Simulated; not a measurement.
Sr (fcc (Cu type)), relaxed and computed with several functionals (plane waves, PAW).

| functional | a (Å) |
|---|---|
| PBEsol | 5.919 |
| LDA | … |
| PBE+D3(BJ) | 5.929 |

Question: What belongs in the gaps?

Answer: 
- LDA, a (Å): 5.783

All cells were relaxed under the symmetry of their starts (and spin orders); stability against distortions was not tested throughout. Spin–orbit coupling is left out wherever it is not named.

Potentials: the earlier of the program's two PAW sets. The files were generated under PBE; for other functionals the program regenerates the frozen cores, and for LDA and PBEsol the local potential too.

The program is a plane-wave DFT code.
